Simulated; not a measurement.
With PBEsol (plane waves, PAW), K2PtCl4 in the tetragonal phase (P4/mmm; K on 2e, Pt on 1a, Cl on 4j) relaxes to a = 6.957 Å, c = 4.130 Å. Pt has 4 nearest neighbours from 2.30 Å (square planar). Against the elements it lies at -1.33 eV/atom, with no fitted shifts.

It is gapped at this level: 1.85 eV (smallest direct gap 1.88 eV). The valence maximum lies at X and the conduction minimum at M. HSE06 on the same cell gives 3.46 eV. Gap from PBEsol with spin–orbit coupling: 1.61 eV. Electrons at the band edge weigh 0.61, 0.61, 5.6 mₑ (principal values). The hole mass is 3.1, 4.5, 11 mₑ (principal values).

An equation-of-state fit gives a bulk modulus of 14.0 GPa.

The first step of the workflow began from a Materials Project structure, measured or hypothetical; the Crystallography Open Database files this formula in space group No. 123, but the cells were not matched. Its standing as an ambient phase is unchecked. The cell was relaxed with PBEsol under the symmetry of its start; its stability against distortions is not shown here. The run is not spin-polarised. The references are the lowest solids computed at this level, not always the standard phases (solids in place of the gases). Spin–orbit coupling is left out wherever it is not named.

Potentials: the later of the program's two PAW sets.
